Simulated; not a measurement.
A run. Input:

Input:
```yaml
crystal:
  lattice:
    - [2.4883134111, 0.0, 0.0]
    - [-1.2441567055, 2.1549426266, 0.0]
    - [0.0, 0.0, 6.4951040555]
  atoms:
    - { symbol: B, position: [0.6666666667, 0.3333333333, 0.25] }
    - { symbol: N, position: [0.3333333333, 0.6666666667, 0.25] }
    - { symbol: B, position: [0.3333333333, 0.6666666667, 0.75] }
    - { symbol: N, position: [0.6666666667, 0.3333333333, 0.75] }
kpoints:
  mp_grid: { grid: [13, 13, 5] }
  band_path:
    path:
      - [[0.0, 0.0, 0.0], [0.5, 0.0, 0.0], [0.3333333333, 0.3333333333, 0.0], [0.0, 0.0, 0.0], [0.0, 0.0, 0.5], [0.5, 0.0, 0.5], [0.3333333333, 0.3333333333, 0.5], [0.0, 0.0, 0.5]]  # Γ-M-K-Γ-A-L-H-A
      - [[0.5, 0.0, 0.5], [0.5, 0.0, 0.0]]  # L-M
      - [[0.3333333333, 0.3333333333, 0.5], [0.3333333333, 0.3333333333, 0.0]]  # H-K
      - [VBM, CBM]
    npoints: 12
basis: { xc_grid: 2 }
hamiltonian:
  xc: lda
  pseudopotentials: { paw: { folder: ./paw }, kind: paw }
scf:
  n_extra_bands: 8
  convergence: { dr2_threshold: 0.0000000001 }
  occupations: { method: fixed }
checkpoint: { write: static.run }
output:
  forces: true
  stress: true
  eigenvalues: true
  cutoff_correction: 700 eV
  dos:
    e_range: [-15.0, 12.0]
    de: 0.05
    nscf_kmesh: { grid: [19, 19, 7] }
    projected: { site_lists: { cell: [B, N] } }
```

Output (shortened):

```
Pseudopotential: B, paw, valence charge 3
Pseudopotential: N, paw, valence charge 5
Functional definition: SPW92
Crystal: 4 atoms, lattice volume = 34.828 Å³
Basis set: ecut = 420 eV, 663 PW (Γ), exchange–correlation on 36×36×90 points (8 copies of the dense FFT grid, shifted against one another)
Bands: 16, of which v1, the nominal top of the filled ones, is band 8 counted from 1 (7 counted from 0)
Symmetry: 24 space group operations
Space group: P63/mmc (ITA 194), of the structure as read, at distance tolerance 3.3e-5 Å
k-points: 63 of 845
SCF iter   1: F=—  HF=-1055.603587 eV  |F-HF|=—  |Δ(HF+E_count)|=         —  Δρ=1.50e-1  dr2=7.55e0  ethr=3.10e-3  ⟨swp⟩=4.9  Hψ=4648  notcnv=0  defer=251
preconditioner: auto → none
SCF iter   2: F=—  HF=-1053.017223 eV  |F-HF|=—  |Δ(HF+E_count)|=    2.59e0  Δρ=7.10e-2  dr2=9.55e-1  ethr=3.10e-3  ⟨swp⟩=3.0  Hψ=2475  notcnv=0  defer=361
SCF iter   3: F=—  HF=-1052.732449 eV  |F-HF|=—  |Δ(HF+E_count)|=   2.85e-1  Δρ=2.26e-2  dr2=9.95e-2  ethr=3.10e-3  ⟨swp⟩=2.5  Hψ=1859  notcnv=0  defer=368
SCF iter   4: F=—  HF=-1052.706238 eV  |F-HF|=—  |Δ(HF+E_count)|=   2.62e-2  Δρ=8.11e-3  dr2=1.21e-2  ethr=6.22e-4  ⟨swp⟩=1.8  Hψ=1175  notcnv=0  defer=378
SCF iter   5: F=—  HF=-1052.703447 eV  |F-HF|=—  |Δ(HF+E_count)|=   2.79e-3  Δρ=1.14e-3  dr2=2.12e-4  ethr=7.56e-5  ⟨swp⟩=3.0  Hψ=1546  notcnv=0  defer=378
SCF iter   6: F=—  HF=-1052.703421 eV  |F-HF|=—  |Δ(HF+E_count)|=   2.65e-5  Δρ=1.29e-4  dr2=3.14e-6  ethr=1.33e-6  ⟨swp⟩=1.8  Hψ=1315  notcnv=0  defer=287
SCF iter   7: F=—  HF=-1052.703420 eV  |F-HF|=—  |Δ(HF+E_count)|=   8.69e-7  Δρ=4.76e-6  dr2=3.59e-9  ethr=1.96e-8  ⟨swp⟩=2.7  Hψ=1399  notcnv=0  defer=135
SCF iter   8: F=—  HF=-1052.703420 eV  |F-HF|=—  |Δ(HF+E_count)|=   1.35e-7  Δρ=4.26e-7  dr2=4.13e-11  ethr=1.00e-12  ⟨swp⟩=9.2  Hψ=6005  notcnv=0
SCF iter   9: F=-1052.703420 eV  HF=-1052.703420 eV  |F-HF|=0.00e0  |Δ(HF+E_count)|=  9.55e-12  Δρ=3.39e-8  dr2=2.26e-13  ethr=1.00e-12  ⟨swp⟩=2.9  Hψ=3165  notcnv=0
SCF 1 converged in 9 iterations: F = -1052.703420 eV  dr2 = 2.26e-13
NSCF: frozen V_eff on 28 k-points
NSCF: frozen V_eff on 28 k-points
NSCF: frozen V_eff on 28 k-points
NSCF: frozen V_eff on 8 k-points
NSCF: frozen V_eff on 8 k-points
NSCF: frozen V_eff on 26 k-points
NSCF: frozen V_eff on 10 k-points
NSCF: frozen V_eff on 12 k-points
NSCF: frozen V_eff on 12 k-points
NSCF: frozen V_eff on 13 k-points
NSCF: frozen V_eff on 7 k-points
NSCF: frozen V_eff on 11 k-points
NSCF: frozen V_eff on 5 k-points
NSCF: frozen V_eff on 124 k-points
NSCF: frozen V_eff on 160 k-points
SCF converged after 9 iterations
Free energy (F): -1052.703420 eV
Harris-Foulkes:  -1052.703420 eV  (|F-HF|=0.00e0)
Internal energy: -1052.703420 eV  (E = F + TS)
E sigma→0 (E₀):  -1052.703420 eV
Estimated correction to a cutoff of 700 eV: -0.009681 eV
Fermi energy:    4.850737 eV
--- Per-component energies (eV) ---
  E_band       = -36.870797
  E_kinetic    = 363.762760
  E_local      = -642.852728  (includes V_loc(G=0)·N_el)
  E_nonlocal   = 90.322844
  E_hartree    = 214.285384
  E_xc         = -182.174116
  E_vxc        = -225.882088  (∫ρ·V_xc dr)
  E_paw        = -384.106900  (= ΣΔE_a)
  E_vpaw       = -50.794173  (= ΣTr[D̂ρ^β])
  E_aug_tail   = 0.001809  (compensation charges beyond the density's cutoff)
  E_ewald      = -512.194229
  E_core_change = 0.251757  (= ΣΔE_core)
  E_smearing   =  0.000000  (= −TS)
  E_closure    =  0.000000  (closes the sum)
  Σ components = -1052.703420   (vs F -1052.703420, Δ=0.00e0)
  [band-id]    e_kinetic+e_local+e_nonlocal+2·e_hartree+e_vxc+e_vpaw+e_augmentation_tail = -36.870808   (vs E_band -36.870797, Δ=-1.08e-5)
--- Forces (eV/Å), atoms counted from 1 ---
  atom   1  B      0.00000000     0.00000000     0.00000000
  atom   2  N      0.00000000     0.00000000     0.00000000
  atom   3  B      0.00000000     0.00000000     0.00000000
  atom   4  N      0.00000000     0.00000000     0.00000000
  max |Σ_I F_I| component: 1.02e-16 eV/Å
--- Stress (GPa, compression-positive) ---
        0.009881       0.000000       0.000000
        0.000000       0.009881       0.000000
        0.000000       0.000000      -0.018241
  P = ⅓ Tr σ = 0.0005 GPa (0.005 kbar)
--- Band table (eV; the first three rows and the last of 63) ---
  k-point 0: bands = ["-12.9244", "-12.5556", "-1.7175", "0.7191", "3.4867", "3.4867", "3.5317", "3.5317", "9.9017", "15.1708", "16.4041", "16.4041", "16.5535", "16.5535", "17.5416", "17.8761"]
  k-point 1: bands = ["-12.8916", "-12.5935", "-1.5276", "0.4205", "3.4909", "3.4909", "3.5275", "3.5275", "10.4062", "14.6035", "16.4180", "16.4180", "16.5385", "16.5385", "17.6319", "17.8680"]
  k-point 2: bands = ["-12.8035", "-12.6898", "-1.0005", "-0.2694", "3.5023", "3.5023", "3.5165", "3.5165", "11.6802", "13.2502", "16.4546", "16.4546", "16.5007", "16.5007", "17.7607", "17.8364"]
  k-point 62: bands = ["-9.0344", "-9.0186", "-3.3082", "-3.2590", "-2.0881", "-2.0844", "4.5879", "4.7569", "9.3937", "9.5093", "16.1548", "17.0090", "18.4616", "18.7354", "21.8703", "21.8823"]
```

Cost: roughly 9 core-seconds on shared cores.

Space group P6_3/mmc. The LDA relaxation kept the symmetry of its start; phonons on a q-mesh show no instability. A crystal of weakly bound layers computed without a dispersion correction: the cell and the soft elastic constants depend strongly on that.

Potentials: the earlier of the program's two PAW sets. The files were generated under PBE; for other functionals the program regenerates the frozen cores, and for LDA and PBEsol the local potential too.

The program is a plane-wave DFT code.
